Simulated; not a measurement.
Task: Each is relaxed and computed with an electronic-structure code at the r²SCAN level (PAW). Which is the only metal?
(A) Y2CN2O2, P-3m1 (Y on 2d, C on 1a, N on 2c, O on 2d)
(B) Ba2YOsO6, I4/mmm (Pearson symbol tI20)
(C) Cs2KMnF6, I4/mmm (Pearson symbol tI20)
(D) YCu2Ge2, I4/mmm (Y on 2a, Cu on 4d, Ge on 4e)

Result: D, YCu2Ge2, I4/mmm (Y on 2a, Cu on 4d, Ge on 4e). YCu2Ge2: metal; Ba2YOsO6: gap 0.72 eV (indirect); Cs2KMnF6: gap 1.19 eV; Y2CN2O2: gap 4.37 eV. Spin orders computed, not proven ground states: Ba2YOsO6, I4/mmm (Pearson symbol tI20) antiferromagnetic; Cs2KMnF6, I4/mmm (Pearson symbol tI20) ferromagnetic. Standing as an ambient phase not checked: YCu2Ge2, I4/mmm (Y on 2a, Cu on 4d, Ge on 4e); Ba2YOsO6, I4/mmm (Pearson symbol tI20); Cs2KMnF6, I4/mmm (Pearson symbol tI20); Y2CN2O2, P-3m1 (Y on 2d, C on 1a, N on 2c, O on 2d). All cells were relaxed under the symmetry of their starts (and spin orders); stability against distortions was not tested throughout. Rows with no word on spin ran without spin polarisation. No Hubbard U is applied. Spin–orbit coupling is left out wherever it is not named.

Potentials: the later of the program's two PAW sets.
